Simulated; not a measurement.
This cell of HgS (zinc blende) is off equilibrium:

```yaml
crystal:
  lattice:
    - [0.00000, 5.99178, 5.99178]
    - [2.99589, 0.00000, 2.99589]
    - [2.99589, 2.99589, 0.00000]
  atoms:
    - { symbol: S, position: [0.11055, 0.25964, 0.25964] }
    - { symbol: S, position: [0.63945, 0.24036, 0.24036] }
    - { symbol: Hg, position: [0.99940, 0.00040, 0.00040] }
    - { symbol: Hg, position: [0.50060, 0.99960, 0.99960] }
```

Level of theory: PBE (plane waves to 420 eV, PAW, scalar-relativistic). k mesh 5×10×10 (Γ-centred), Fermi-Dirac smearing 0.05 eV. Stress and pressure are positive under compression. With partly filled bands, energies and forces of such displacements shift with the k mesh and the smearing. At this level the bands of HgS touch or barely overlap. HgS was relaxed with its symmetry unable to fall. Spin-orbit coupling is left out, though Hg is heavy.

Question: Predict the force on every atom, in eV/Å.

Answer: 
```tsv
atom	Fx	Fy	Fz
S1	-0.429	0.429	0.429
S2	0.544	-0.544	-0.544
Hg3	-0.191	0.191	0.191
Hg4	0.076	-0.076	-0.076
```

(A displaced cell: forces are minus the slopes of the energy, force constants its curvatures, and phonons follow from these.)
